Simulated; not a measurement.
# CoH, first-principles data

CoH:
```yaml
crystal:
  lattice:
    - [0.00000, 1.84246, 1.84246]
    - [1.84246, 0.00000, 1.84246]
    - [1.84246, 1.84246, 0.00000]
  atoms:
    - { symbol: Co, position: [0.00000, 0.00000, 0.00000] }
    - { symbol: H, position: [0.50000, 0.50000, 0.50000] }
```
The run is spin-polarised; directions of the spins, atom by atom: ↑ 0.

Space group Fm-3m (No. 225), rock salt; conventional cell a = b = c = 3.685 Å, α = β = γ = 90.00°.

Method: r²SCAN in a plane-wave PAW code. Structure relaxed to zero pressure with the same functional. Other levels are named where they apply.

Cell and energy:

- Volume per atom = 6.25 Å³
- Density = 7.96 g/cm³
- Formation energy from the elements (no fitted shifts) = 0.097 eV/atom

Electronic structure:

- Electronic character = metallic (no gap)
- Density of states at the Fermi level = 0.43 states/eV per atom (mean over ±0.08 eV)

Magnetism:

- Magnetic order = ferromagnetic
- Net moment = 0.71 μB per atom

The first step of the workflow began from a Materials Project structure, measured or hypothetical; the Crystallography Open Database copy checked does not list it. Whether it is the stable phase at ambient conditions was not checked. The r²SCAN relaxation kept the symmetry of its start; its stability against distortions is not shown here. Magnetic state: ferromagnetic, chosen from 3 collinear starts compared on coarse meshes (ties went to the first, and starts can fall back to one state), not a proven ground state. Other orbital occupations within this spin state were not tried. For itinerant 3d metals, meta-GGAs of the SCAN family and hybrids are commonly reported to give too large moments. The references are the lowest solids computed at this level, not always the standard phases (solids in place of the gases).

Potentials: the later of the program's two PAW sets.
